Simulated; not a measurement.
## Structures of BaGeS3: which is lowest?

Plane-wave DFT with scalar-relativistic PAW potentials, cutoff 420 eV, Γ-centred meshes chosen by cell and gap, Gaussian smearing with energies taken to zero width. Every cell was relaxed (cell and atoms) in a run of its own, within the symmetry of its start. Functional: PBE.

Relaxed structures (starts from databases or built by putting these elements on another compound's sites):
A. P4mm, 5 atoms in the computed cell, a = 4.602 Å, c = 6.016 Å; sites (symmetry × multiplicity) Ba 4mm × 1, Ge 4mm × 1, S 2mm. × 2 + 4mm × 1; start: built
B. R-3c, 10 atoms in the computed cell, a = 7.061 Å, c = 24.229 Å; sites (symmetry × multiplicity) Ba -3. × 6, Ge 32 × 6, S .2 × 18; start: built
C. Pm-3m, 5 atoms in the computed cell, a = 4.882 Å; sites (symmetry × multiplicity) Ba m-3m × 1, Ge m-3m × 1, S 4/mm.m × 3; start: built

Rank them by energy. Could pressure change the order?

| structure | group | E − E(lowest) (meV/atom) | V (Å³/atom) | gap on mesh (eV) |
| --- | --- | --- | --- | --- |
| B | R-3c | 0.0 | 34.87 | 2.63 |
| A | P4mm | 28.6 | 25.48 | 0.00 |
| C | Pm-3m | 133 | 23.27 | 0.00 |

B is lowest, 29 meV/atom under A. A is denser by 9.39 Å³/atom, so pressure favours it: ΔE/ΔV, with ΔE in eV and 1 eV/Å³ = 160.2 GPa, gives about 0.5 GPa for equal enthalpy if both cells were rigid, a rough figure since the two compress differently. Other structures may lie lower than all of these, and vibrations aren't counted.

Spin-orbit coupling is left out, which matters for the bands of heavy elements.

Cost: 3 timed runs behind this (PBE cell relaxation; inputs of 5 to 10 atoms) needed 33 s to 2.3 min of wall time each, on one thread of Arm Neoverse V1 or Arm Neoverse V2. Launch command: `dft run input.yaml --threads 1 --pin off --max-ram 2560MiB --backend cpu --events-out ev --progress --plain --runs-dir out`. The hosts were shared, and the program was a development build.
